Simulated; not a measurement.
P3RuO9:
```
P3RuO9
1.0
   -5.04950     0.00000     0.00000
    0.38835     1.60247   -10.26718
    0.22917    -7.03834     0.00000
P Ru O
6 2 18
Direct
  0.47291   0.82102   0.04906
  0.52709   0.17898   0.95094
  0.75820   0.76857   0.69333
  0.24180   0.23143   0.30667
  0.50216   0.35839   0.66366
  0.49784   0.64161   0.33634
  0.00000   0.00000   0.00000
  0.00000   0.50000   0.50000
  0.51103   0.76798   0.82812
  0.48897   0.23202   0.17188
  0.91040   0.89674   0.73611
  0.08960   0.10326   0.26389
  0.66586   0.93042   0.12301
  0.33414   0.06958   0.87699
  0.79554   0.37306   0.63815
  0.20446   0.62694   0.36185
  0.33935   0.47480   0.66272
  0.66065   0.52520   0.33728
  0.81628   0.15567   0.92389
  0.18372   0.84433   0.07611
  0.38302   0.23715   0.51216
  0.61698   0.76285   0.48784
  0.46123   0.30584   0.86022
  0.53877   0.69416   0.13978
  0.09076   0.35148   0.29484
  0.90924   0.64852   0.70516
```
The run is spin-polarised; directions of the spins, atom by atom: 0 0 0 0 0 0 ↑ ↓ 0 0 0 0 0 0 0 0 0 0 0 0 0 0 0 0 0 0.

Relaxed with r²SCAN. Special points in fractions of this cell's reciprocal vectors: Γ (0.000, 0.000, 0.000); X (0.500, 0.000, 0.000); Y (0.000, 0.500, 0.000); Z (0.000, 0.000, 0.500); R2 (-0.500, -0.500, 0.500); T2 (0.000, -0.500, 0.500); U2 (-0.500, 0.000, 0.500); V2 (0.500, -0.500, 0.000).

Problem. List the band energies nearest the valence-band maximum at these points for the unnamed program at the r²SCAN level (PAW).

Solution. In eV from the valence-band maximum; about four levels below and three above (degenerate sets whole), none deeper than 8.9 eV; points with the same levels are listed once.

```tsv
k	below	above
Γ ↑	-0.60 -0.57 -0.24 -0.19	0.85 2.43 2.72
X ↑	-0.58 -0.42 -0.30 0.00	0.91 2.44 2.60
Y ↑	-0.59 -0.56 -0.24 -0.19	0.87 2.50 2.67
Z ↑	-0.59 -0.55 -0.23 -0.19	0.86 2.50 2.64
R2 ↑	-0.58 -0.41 -0.29 0.00	0.92 2.44 2.64
T2 ↑	-0.59 -0.55 -0.24 -0.19	0.86 2.39 2.72
U2 ↑	-0.57 -0.40 -0.30 -0.01	0.91 2.45 2.65
V2 ↑	-0.58 -0.40 -0.30 -0.01	0.91 2.45 2.62
Γ ↓	-0.64 -0.56 -0.23 -0.19	0.90 2.45 2.49
X ↓	-0.67 -0.39 -0.21 -0.05	0.89 2.40 2.56
Y ↓	-0.64 -0.55 -0.22 -0.19	0.91 2.45 2.58
Z ↓	-0.64 -0.55 -0.21 -0.19	0.90 2.45 2.55
R2 ↓	-0.66 -0.39 -0.20 -0.05	0.90 2.41 2.58
T2 ↓	-0.64 -0.56 -0.22 -0.19	0.89 2.37 2.52
U2 ↓	-0.66 -0.37 -0.21 -0.06	0.90 2.40 2.58
V2 ↓	-0.66 -0.37 -0.22 -0.06	0.89 2.43 2.56
```

Space group P-1. The workflow started from a Materials Project entry (that database holds measured and hypothetical structures alike); the Crystallography Open Database copy checked does not list it. Whether it is the stable phase at ambient conditions was not checked. The r²SCAN relaxation kept the symmetry of its start, which the spin order does not lower; its stability against distortions is not shown here. The final state is antiferromagnetic, chosen from 3 collinear starts compared on coarse meshes (ties went to the first, and starts can fall back to one state), not a proven ground state. Other orbital occupations within this spin state were not tried. No Hubbard U is applied. Point labels follow the cell of the run. Spin–orbit coupling is left out wherever it is not named.

Potentials: the later of the program's two PAW sets.
